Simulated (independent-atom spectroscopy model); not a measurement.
## Angle-resolved photoemission from 7 nm WS₂ on SiC

Model calculation of the angle-resolved photoelectron peak ratio of a uniform film on a substrate, with effective attenuation lengths from TPP-2M inelastic mean free paths (nominal band gaps) corrected for elastic scattering by the single-scattering albedo, Dirac-Hartree-Slater cross sections, magic-angle geometry in the dipole approximation. Angles are from the surface normal. Film WS₂ (6.87 g/cm³) on SiC (3.21 g/cm³), photon energy 5414.7 eV, peaks W 3d5/2 (film) and Si 1s (substrate).

Attenuation lengths: 4.63 nm for the film peak in the film, 4.60 nm for the substrate peak in the film and 5.94 nm in the substrate.

The ratio is R = R∞·[1 − exp(−d/(L_f cos θ))]/exp(−d/(L_s cos θ)), with L_f and L_s the first two lengths and R∞ = 1.003 the ratio of the bulk signals, which holds the third.

```csv
emission angle (°),film/substrate ratio
0,3.59
10,3.69
20,4.06
30,4.81
40,6.31
45,7.62
50,9.70
55,13.2
```
